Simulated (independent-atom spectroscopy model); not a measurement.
**Cs₂SO₄: X-ray fluorescence**

Material: Cs₂SO₄, density 4.258 g/cm³ (from a DFT-relaxed cell). Simulated primary fluorescence of a thick homogeneous sample (Sherman equation, xraylib cascade cross sections); no secondary enhancement or detector response. Only a fixed set of main lines is modelled (Kα, Kβ; from Sc Lℓ, Lη, Lα, Lβ1-4,6,15, Lγ1-3; from Gd Mα and Mβ, which are rough), and Siegbahn partners within 80 eV are merged at their weighted mean. Lines under 1 keV or 0.3 % are left out.

Conditions: 12 keV photons, incidence 90°, take-off 30° from the surface.

```csv
energy (keV),assignment,relative intensity,depth (μm)
2.307,"S Kα1,2",1.8,0.90
3.795,Cs Lℓ,2.9,2.5
4.142,Cs Lη,1.5,3.1
4.285,"Cs Lα1,2",100.0,3.3
4.620,Cs Lβ1,66.9,3.9
4.690,"Cs Lβ3,4",32.3,4.1
4.781,Cs Lβ6,1.1,4.3
4.935,"Cs Lβ2,15",20.8,4.6
5.281,Cs Lγ1,6.1,2.3
5.549,"Cs Lγ2,3",3.5,2.0
```

The depth is the 1/e sampling depth of each line in this geometry.

Problem. How do the shares of the listed intensity compare with the atomic fractions?

Solution. Cs: 99.3 % of the intensity, 28.6 % of the atoms; S: 0.7 % of the intensity, 14.3 % of the atoms. Excitation, fluorescence yield and absorption in the matrix differ from line to line. No peak is listed for O (not excited, outside the range or under the cut).
